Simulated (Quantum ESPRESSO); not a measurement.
BaClF (changed cell): field gradients at the nuclei

```
CELL_PARAMETERS angstrom
      4.41831     0.00000     0.00000
      0.00000     4.41831     0.00000
      0.00000     0.00000     7.28097
ATOMIC_POSITIONS crystal
  Ba 0.00000 0.50000 0.78951
  Ba 0.50000 0.00000 0.21049
  Cl 0.50000 0.00000 0.64864
  Cl 0.00000 0.50000 0.35136
  F  0.00000 0.00000 0.00000
  F  0.50000 0.50000 0.00000
```
The cell was made here from a computed Materials Project entry: Ba1 and its equivalents moved by 0.04 Å along (0.00, 0.00, -1.00), space group kept. The parent is BaClF in P4/nmm; whether this form has been observed was not checked. Stability against distortions was not tested.

Principal values are ordered |Vxx| ≤ |Vyy| ≤ |Vzz|, η = (Vxx − Vyy)/Vzz, and C_Q = eQVzz/h is given by its size. Cores are frozen. Against all-electron runs on small test molecules, this scheme's |Vzz| missed by −3 to −9 % on Cl, −6 to +4 % (−29 % in KF) on F. Ba had no test against all-electron runs. Spin–orbit coupling is left out, a limit on Ba. Static lattice: thermal averaging is not included.

Quadrupole moments taken as inputs (sizes, barn, from the tables of PySCF and pymatgen): ¹³⁷Ba 0.245, ³⁵Cl 0.0817.

Q: What do the calculations give at each independent site (field gradients by a PBE PAW density (pw.x of a modified build of Quantum ESPRESSO, JTH datasets) with the all-electron reconstruction of Petrilli and co-workers, 25 Ha, k-mesh 5×5×3 through Γ)?

A: 
| site | site symmetry | Vzz (a.u.) | η_Q | ∣C_Q∣ (MHz) |
|---|---|---|---|---|
| Ba (atoms 1, 2) | 4mm | -0.083 | 0.00 | 4.81 (¹³⁷Ba) |
| Cl (atoms 3, 4) | 4mm | -0.159 | 0.00 | 3.05 (³⁵Cl) |
| F (atoms 5, 6) | -4m2 | 0.047 | 0.00 | – |
